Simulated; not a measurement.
One stationary structure of TiSi$_{2}$. Space group Cmcm (No. 63), AFLOW prototype A2B_oC12_63_2c_c (C49, as in ZrSi2). Calculation: PBEsol (plane waves to 420 eV, PAW, scalar-relativistic).

```cif
data_Si8Ti4
_chemical_formula_sum 'Si8 Ti4'
_space_group_name_H-M_alt 'Cmcm'
_space_group_IT_number 63
_space_group_name_Hall '-C 2c 2'
_cell_length_a 3.51487
_cell_length_b 13.34797
_cell_length_c 3.55712
_cell_angle_alpha 90.000
_cell_angle_beta 90.000
_cell_angle_gamma 90.000
loop_
_space_group_symop_operation_xyz
  'x, y, z'
  '-x, -y, -z'
  '-x, -y, z+1/2'
  'x, y, -z+1/2'
  'x, -y, -z'
  '-x, y, z'
  '-x, y, -z+1/2'
  'x, -y, z+1/2'
  'x+1/2, y+1/2, z'
  '-x+1/2, -y+1/2, -z'
  '-x+1/2, -y+1/2, z+1/2'
  'x+1/2, y+1/2, -z+1/2'
  'x+1/2, -y+1/2, -z'
  '-x+1/2, y+1/2, z'
  '-x+1/2, y+1/2, -z+1/2'
  'x+1/2, -y+1/2, z+1/2'
loop_
_atom_site_label
_atom_site_type_symbol
_atom_site_symmetry_multiplicity
_atom_site_Wyckoff_symbol
_atom_site_fract_x
_atom_site_fract_y
_atom_site_fract_z
_atom_site_occupancy
Si1 Si 4 c 0.00000 0.06004 0.75000 1
Si2 Si 4 c 0.00000 0.25043 0.25000 1
Ti1 Ti 4 c 0.00000 0.60248 0.25000 1
```
(The calculation used a cell of 6 atoms; values per cell refer to that cell.)

* **Volume per atom**: 13.91 Å³
* **Band gap**: zero (metallic)
* **Density of states at the Fermi level**: about 0.27 states/eV/atom (0.05 eV Fermi–Dirac broadening, 14×14×13 k-mesh)
* **Shortest distances**: Si–Si 2.39 Å; Si–Ti 2.56 Å; Ti–Ti 3.26 Å
* **k-mesh**: 14×14×13

Band energies at high-symmetry points (eV from the Fermi level; labels of this space group; no spin-orbit coupling), from −5 eV up to 1.3 eV:

```json
[
 {"point": "Γ", "energies": "-3.49 -3.19 -2.97 -2.57 -2.53 -2.20 -2.04 -2.02 0.45 0.81 0.82 0.89 1.33"},
 {"point": "Y", "energies": "-3.23 -3.14 -2.99 -2.62 -2.56 -1.90 -1.18 0.36 0.65 0.69 0.93 1.24"},
 {"point": "C0", "energies": "-3.90 -3.31 -3.25 -1.84 -1.05 -0.80 -0.77 -0.24 1.19"},
 {"point": "Σ0", "energies": "-3.90 -3.31 -3.25 -1.84 -1.05 -0.80 -0.77 -0.24 1.19"},
 {"point": "Z", "energies": "-2.36 -2.36 -1.67 -1.67 -0.03 -0.03 1.02 1.02"},
 {"point": "A0", "energies": "-3.90 -3.90 -3.36 -3.36 -2.39 -2.39"},
 {"point": "E0", "energies": "-3.90 -3.90 -3.36 -3.36 -2.39 -2.39"},
 {"point": "T", "energies": "-3.59 -3.59 -3.41 -3.41 -2.11 -2.11 -0.89 -0.89 0.55 0.55"}
]
```

No spin polarisation in the result.

The run could not lose the symmetry of its start; a randomly shaken copy of 6 atoms returns to this structure.
